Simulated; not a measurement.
An unnamed-code run. Input:

Unnamed-code input:
```yaml
crystal:
  lattice:
    - [4.3897166371, 0.0, 0.0]
    - [0.0, 4.3897166371, 0.0]
    - [0.0, 0.0, 6.2104200047]
  atoms:
    - { symbol: Te, position: [0.5, 0.5, 0.0] }
    - { symbol: Pb, position: [0.0, 0.0, 0.0] }
    - { symbol: Pb, position: [0.5, 0.5, 0.5] }
    - { symbol: S, position: [0.0, 0.0, 0.5] }
kpoints:
  mp_grid: { grid: [9, 9, 7] }
  band_path:
    path:
      - [[0.0, 0.0, 0.0], [0.0, 0.5, 0.0], [0.5, 0.5, 0.0], [0.0, 0.0, 0.0], [0.0, 0.0, 0.5], [0.0, 0.5, 0.5], [0.5, 0.5, 0.5], [0.0, 0.0, 0.5]]  # Γ-X-M-Γ-Z-R-A-Z
      - [[0.0, 0.5, 0.0], [0.0, 0.5, 0.5]]  # X-R
      - [[0.5, 0.5, 0.0], [0.5, 0.5, 0.5]]  # M-A
    npoints: 12
basis: { xc_grid: 2 }
hamiltonian:
  xc: pbesol
  pseudopotentials: { kind: paw }
scf:
  n_extra_bands: 8
  convergence: { dr2_threshold: 0.0000000001 }
  occupations: { method: gaussian, width: 0.05 }
checkpoint: { write: metal.run }
output:
  forces: true
  stress: true
  eigenvalues: true
  cutoff_correction: 700 eV
  dos:
    e_range: [-15.0, 12.0]
    de: 0.05
    nscf_kmesh: { grid: [14, 14, 10] }
    projected: { site_lists: { cell: [Pb, S, Te] } }
```

Output (shortened):

```
Pseudopotentials: kind: paw
Pseudopotential: Te, paw, valence charge 16
Pseudopotential: Pb, paw, valence charge 14
Pseudopotential: S, paw, valence charge 6
Functional definition: PBEsol
Crystal: 4 atoms, lattice volume = 119.672 Å³
Basis set: ecut = 420 eV, 2373 PW (Γ), exchange–correlation on 60×60×90 points (8 copies of the dense FFT grid, shifted against one another)
Bands: 33, of which v1, the nominal top of the filled ones, is band 25 counted from 1 (24 counted from 0)
Symmetry: 16 space group operations
Space group: P4/mmm (ITA 123), of the structure as read, at distance tolerance 4.9e-5 Å
k-points: 60 of 567
PAW frozen core: Te, regenerated for the run's functional, and the local potential with it
PAW frozen core: Pb, regenerated for the run's functional, and the local potential with it
PAW frozen core: S, regenerated for the run's functional, and the local potential with it
Initial wavefunctions: pseudopotential atomic-orbital guess
Eigensolver: davidson
Functional: x = pbesol(κ = 0.804, μ = 0.12345679012345678), c = pbesol(β = 0.046)
SCF iter   1: F=—  HF=-31297.773986 eV  |F-HF|=—  |Δ(HF+E_count)|=         —  Δρ=4.18e-3  dr2=5.04e-2  ethr=1.77e-3  ⟨swp⟩=9.5  Hψ=10333  notcnv=0  defer=7
all-band conjugate gradients solve this SCF's bands
preconditioner: auto → Resta (q_TF=auto, 2.359 Å⁻¹)
SCF iter   2: F=—  HF=-31297.761999 eV  |F-HF|=—  |Δ(HF+E_count)|=   1.20e-2  Δρ=2.27e-3  dr2=1.60e-2  ethr=1.01e-4  ⟨swp⟩=1.6  Hψ=2580  notcnv=0  defer=36
SCF iter   3: F=—  HF=-31297.758111 eV  |F-HF|=—  |Δ(HF+E_count)|=   3.89e-3  Δρ=4.99e-4  dr2=3.42e-4  ethr=3.20e-5  ⟨swp⟩=2.2  Hψ=2550  notcnv=0  defer=36
SCF iter   4: F=—  HF=-31297.757978 eV  |F-HF|=—  |Δ(HF+E_count)|=   1.34e-4  Δρ=1.03e-4  dr2=3.22e-5  ethr=6.83e-7  ⟨swp⟩=2.1  Hψ=3309  notcnv=0  defer=36
SCF iter   5: F=—  HF=-31297.757999 eV  |F-HF|=—  |Δ(HF+E_count)|=   2.09e-5  Δρ=4.29e-5  dr2=1.89e-6  ethr=6.43e-8  ⟨swp⟩=2.0  Hψ=2248  notcnv=0  defer=36
SCF iter   6: F=—  HF=-31297.757997 eV  |F-HF|=—  |Δ(HF+E_count)|=   1.36e-6  Δρ=1.30e-5  dr2=1.78e-7  ethr=3.79e-9  ⟨swp⟩=2.0  Hψ=2890  notcnv=0  defer=36
SCF iter   7: F=—  HF=-31297.757997 eV  |F-HF|=—  |Δ(HF+E_count)|=   5.24e-8  Δρ=1.26e-6  dr2=2.05e-9  ethr=3.56e-10  ⟨swp⟩=2.0  Hψ=3334  notcnv=0  defer=36
SCF iter   8: F=—  HF=-31297.757997 eV  |F-HF|=—  |Δ(HF+E_count)|=  7.64e-10  Δρ=5.80e-7  dr2=3.15e-10  ethr=4.10e-12  ⟨swp⟩=2.0  Hψ=3335  notcnv=0  defer=36
SCF iter   9: F=-31297.757997 eV  HF=-31297.757997 eV  |F-HF|=7.28e-12  |Δ(HF+E_count)|=  5.82e-11  Δρ=8.07e-8  dr2=7.40e-12  ethr=1.00e-12  ⟨swp⟩=10.4  Hψ=9245  notcnv=0
SCF 1 converged in 9 iterations: F = -31297.757997 eV  dr2 = 7.40e-12
NSCF: frozen V_eff on 111 k-points
NSCF: frozen V_eff on 216 k-points
SCF converged after 9 iterations
Free energy (F): -31297.757997 eV
Harris-Foulkes:  -31297.757997 eV  (|F-HF|=7.28e-12)
Internal energy: -31297.757997 eV  (E = F + TS)
E sigma→0 (E₀):  -31297.757997 eV
Entropy (-TS):    0.000000 eV ( 0.000 meV/atom)
Estimated correction to a cutoff of 700 eV: -0.002912 eV
Fermi energy:    8.562234 eV
--- Per-component energies (eV) ---
  E_band       = -380.916097
  E_kinetic    = 861.741917
  E_local      = -3780.542558  (includes V_loc(G=0)·N_el)
  E_nonlocal   = 425.036784
  E_hartree    = 1809.956079
  E_xc         = -658.198408
  E_vxc        = -457.568188  (∫ρ·V_xc dr)
  E_paw        = -25676.428987  (= ΣΔE_a)
  E_vpaw       = -1049.496187  (= ΣTr[D̂ρ^β])
  E_aug_tail   = -0.000079  (compensation charges beyond the density's cutoff)
  E_ewald      = -4279.883742
  E_core_change = 0.560998  (= ΣΔE_core)
  E_smearing   =  0.000000  (= −TS)
  E_closure    = 0.000000  (closes the sum)
  Σ components = -31297.757997   (vs F -31297.757997, Δ=0.00e0)
  [band-id]    e_kinetic+e_local+e_nonlocal+2·e_hartree+e_vxc+e_vpaw+e_augmentation_tail = -380.916154   (vs E_band -380.916097, Δ=-5.74e-5)
--- Forces (eV/Å), atoms counted from 1 ---
  atom   1  Te     0.00000000     0.00000000     0.00000000
  atom   2  Pb     0.00000000     0.00000000     0.00000000
  atom   3  Pb     0.00000000     0.00000000     0.00000000
  atom   4  S      0.00000000     0.00000000     0.00000000
  max |Σ_I F_I| component: 0.0 eV/Å
--- Stress (GPa, compression-positive) ---
       -0.004716       0.000000       0.000000
        0.000000      -0.004716       0.000000
        0.000000       0.000000       0.019174
  P = ⅓ Tr σ = 0.0032 GPa (0.032 kbar)
  The stress holds the Pulay correction. Without it, at fixed plane waves, as pw.x and ABINIT print it: P = -0.0153 GPa
  The stress includes an estimate of the error left by incomplete SCF convergence (largest component 0.0000 GPa).
--- Band table (eV; the first three rows and the last of 60) ---
  k-point 0: bands = ["-27.9433", "-27.9417", "-27.9327", "-27.9320", "-27.9320", "-8.4032", "-8.3075", "-8.3016", "-8.2998", "-8.2998", "-8.2907", "-8.2874", "-8.2691", "-8.2438", "-8.2438", "-4.3448", "-2.7287", "1.0638", "2.7657", "3.5763", "5.3500", "5.3500", "6.7342", "6.7342", "6.7352", "11.8063", "12.6390", "12.7960", "12.7960", "14.0423", "14.0423", "14.6289", "14.6289"]
  k-point 1: bands = ["-27.9433", "-27.9417", "-27.9326", "-27.9320", "-27.9320", "-8.3971", "-8.3068", "-8.3012", "-8.2986", "-8.2986", "-8.2914", "-8.2899", "-8.2695", "-8.2453", "-8.2453", "-4.2876", "-2.8367", "0.9915", "2.5696", "3.9866", "5.4082", "5.4082", "6.6560", "6.6560", "7.0427", "11.8663", "11.8745", "12.7171", "12.7171", "13.9386", "13.9386", "14.2301", "14.2928"]
  k-point 2: bands = ["-27.9432", "-27.9417", "-27.9326", "-27.9319", "-27.9319", "-8.3815", "-8.3048", "-8.3002", "-8.2974", "-8.2958", "-8.2958", "-8.2934", "-8.2705", "-8.2488", "-8.2488", "-4.1193", "-3.1182", "0.9088", "2.2000", "4.9636", "5.5741", "5.5741", "6.4451", "6.4451", "7.6463", "10.6133", "12.0374", "12.6258", "12.6258", "12.9838", "13.6545", "13.7055", "13.7055"]
  k-point 59: bands = ["-27.9424", "-27.9422", "-27.9322", "-27.9322", "-27.9308", "-8.3941", "-8.3330", "-8.3312", "-8.3013", "-8.3010", "-8.2612", "-8.2607", "-8.2591", "-8.2577", "-8.2467", "-3.0341", "-2.1560", "0.3655", "0.4069", "3.9955", "4.2071", "4.7724", "4.9221", "7.2920", "7.8724", "10.2735", "10.6417", "12.2977", "12.3456", "14.1756", "14.2377", "15.1840", "15.4006"]
  band table: 33 of 33 bands, residual norms ≤ 1.0e-3 eV
```

Cost: around 90 core-seconds (rough) on shared cores.

The first step of the workflow began from a Materials Project structure, measured or hypothetical; the Crystallography Open Database copy checked does not list it. With Te and S taken as one species the cell has the higher symmetry Fm-3m, so it may be an ordered model of a mixed-site phase. Its standing as an ambient phase is unchecked. The PBEsol relaxation kept the symmetry of its start. At this level the phase is dynamically unstable (imaginary phonons). Spin–orbit coupling is left out wherever it is not named.

Potentials: the later of the program's two PAW sets.

The unnamed code is a plane-wave DFT program.
